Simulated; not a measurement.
Co$_{3}$S$_{4}$:
```cif
data_Co6S8
_chemical_formula_sum 'Co6 S8'
_space_group_name_H-M_alt 'P 1'
_space_group_IT_number 1
_cell_length_a 6.67809
_cell_length_b 6.67809
_cell_length_c 6.67809
_cell_angle_alpha 60.000
_cell_angle_beta 60.000
_cell_angle_gamma 60.000
loop_
_space_group_symop_operation_xyz
  'x, y, z'
loop_
_atom_site_label
_atom_site_type_symbol
_atom_site_fract_x
_atom_site_fract_y
_atom_site_fract_z
_atom_site_occupancy
Co1 Co 0.87500 0.37500 0.37500 1
Co2 Co 0.37500 0.37500 0.37500 1
Co3 Co 0.37500 0.37500 0.87500 1
Co4 Co 0.37500 0.87500 0.37500 1
Co5 Co 0.75000 0.75000 0.75000 1
Co6 Co 0.00000 0.00000 0.00000 1
S1 S 0.13681 0.13681 0.58956 1
S2 S 0.61319 0.16044 0.61319 1
S3 S 0.58956 0.13681 0.13681 1
S4 S 0.61319 0.61319 0.61319 1
S5 S 0.13681 0.58956 0.13681 1
S6 S 0.61319 0.61319 0.16044 1
S7 S 0.13681 0.13681 0.13681 1
S8 S 0.16044 0.61319 0.61319 1
```
The run is spin-polarised.

This is the r²SCAN-relaxed structure.

Q: All from r²SCAN in a plane-wave PAW code, unless another level is named. Give the magnetic order.

A: antiferromagnetic.

Space group Fd-3m. The first step of the workflow began from a Materials Project structure, measured or hypothetical; the Crystallography Open Database files this formula in space group No. 227, but the cells were not matched. Its standing as an ambient phase is unchecked. The r²SCAN relaxation kept the symmetry of its start, as lowered by the spin order; its stability against distortions is not shown here. Magnetic state: antiferromagnetic, chosen from 2 collinear starts compared on coarse meshes (ties went to the first, and starts can fall back to one state), not a proven ground state. Other orbital occupations within this spin state were not tried. No Hubbard U is applied.

Potentials: the earlier of the program's two PAW sets. The files were generated under PBE; for other functionals the program regenerates the frozen cores, and for LDA and PBEsol the local potential too.
